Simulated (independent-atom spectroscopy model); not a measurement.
**X-ray reflectivity of W / GaP / BaTiO₃ / GaAs**

Calculated: specular X-ray reflectivity by Parratt recursion with Névot-Croce roughness and Henke factors; no beam divergence or background; θ is the grazing angle of incidence, not 2θ. Photon energy 8047.8 eV; layers from the top.

```csv
layer,density (g/cm³),thickness (nm),roughness of its top (nm)
W,17.88,24.5,0.52
GaP,3.72,12.5,0.73
BaTiO₃,5.63,33.5,0.97
GaAs,5.32,substrate,0.46
```

(θ (°), log₁₀ R): (0.060, -0.01), (0.070, -0.01), (0.080, -0.01), (0.090, -0.01), (0.100, -0.01), (0.110, -0.02), (0.120, -0.02), (0.130, -0.02), (0.140, -0.02), (0.150, -0.02), (0.160, -0.02), (0.170, -0.03), (0.180, -0.03), (0.190, -0.03), (0.200, -0.03), (0.210, -0.03), (0.220, -0.03), (0.230, -0.04), (0.240, -0.04), (0.250, -0.04), (0.260, -0.04), (0.270, -0.04), (0.280, -0.05), (0.290, -0.05), (0.300, -0.05), (0.310, -0.05), (0.320, -0.06), (0.330, -0.06), (0.340, -0.06), (0.350, -0.07), (0.360, -0.07), (0.370, -0.07), (0.380, -0.08), (0.390, -0.08), (0.400, -0.09), (0.410, -0.09), (0.420, -0.10), (0.430, -0.10), (0.440, -0.11), (0.450, -0.12), (0.460, -0.13), (0.470, -0.14), (0.480, -0.15), (0.490, -0.17), (0.500, -0.20), (0.510, -0.23), (0.520, -0.27), (0.530, -0.34), (0.540, -0.44), (0.550, -0.57), (0.560, -0.70), (0.570, -0.73), (0.580, -0.72), (0.590, -0.73), (0.600, -0.79), (0.610, -0.90), (0.620, -1.06), (0.630, -1.26), (0.640, -1.41), (0.650, -1.40)

The reflectivity stays below one half from 0.53° on. Away from its ends the grid shows no minima deeper than 0.02 in log₁₀ R, and log₁₀ R is -1.4 at 0.65°.
